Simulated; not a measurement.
Structures of SrBe: which is lowest?

Plane-wave DFT with scalar-relativistic PAW potentials, cutoff 420 eV, Γ-centred meshes chosen by cell and gap, Gaussian smearing with energies taken to zero width. Every cell was relaxed (cell and atoms) in a run of its own, within the symmetry of its start. Functional: PBE.

Relaxed structures (starts from databases or built by putting these elements on another compound's sites):
A. Pm-3m, 2 atoms in the computed cell, a = 3.751 Å; sites (symmetry × multiplicity) Be m-3m × 1, Sr m-3m × 1; start: built
B. R-3m, 2 atoms in the computed cell, a = 4.507 Å, c = 11.075 Å; sites (symmetry × multiplicity) Sr -3m × 3, Be -3m × 3; start: built
C. P6_3/mmc, 4 atoms in the computed cell, a = 5.365 Å, c = 4.263 Å; sites (symmetry × multiplicity) Sr -6m2 × 2, Be -6m2 × 2; start: built

Q: Rank them by energy. Could pressure change the order?

A:
| structure | group | E − E(lowest) (meV/atom) | V (Å³/atom) | gap on mesh (eV) |
| --- | --- | --- | --- | --- |
| C | P6_3/mmc | 0.0 | 26.57 | 0.00 |
| A | Pm-3m | 228 | 26.39 | 0.00 |
| B | R-3m | 464 | 32.47 | 0.00 |

C is lowest, 228 meV/atom under A. The two lowest differ in volume by under 3 %, too little for a first-order estimate of what pressure does to that pair (other pairs aren't weighed here); with rigid cells even 3 % in favour of the higher one would need about 46 GPa. Other structures may lie lower than all of these, and vibrations aren't counted.

Time and hardware: 3 timed runs behind this (PBE cell relaxation; inputs of 2 to 4 atoms) took 11 to 55 s of wall time each, on one thread of AMD EPYC 9R45 (Zen 5), where recorded. Launch command of the longest: `dft run input.yaml --threads 1 --pin off --max-ram 2560MiB --backend cpu --events-out ev --progress --plain --runs-dir out`. Some hosts were shared, and the program was a development build.
